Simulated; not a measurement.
Input:

VN:
```yaml
crystal:
  lattice:
    - [0.00000, 2.25802, 2.25802]
    - [2.25802, 0.00000, 2.25802]
    - [2.25802, 2.25802, 0.00000]
  atoms:
    - { symbol: N, position: [0.25000, 0.25000, 0.25000] }
    - { symbol: V, position: [0.00000, 0.00000, 0.00000] }
```
The run is spin-polarised, in the one order tried: ferromagnetic.

This is the HSE06-relaxed structure.

All from HSE06 in a plane-wave PAW code, unless another level is named. Predict the Bader charges.

N -1.63, V +1.63 e.

Space group F-43m (zinc blende). A made-up cell: these elements were put on the sites of a structure type; the Crystallography Open Database copy checked does not list it. It is not the phase usual at ambient conditions (space group No. 225). The cell was relaxed with HSE06 under the symmetry of its start; whether a distortion lowers the energy is not shown. The final state is ferromagnetic, the only order run, not a proven ground state. The cell computed holds one magnetic atom, so no antiferromagnetic order was within reach. Other orbital occupations within this spin state were not tried.

Potentials: the later of the program's two PAW sets.
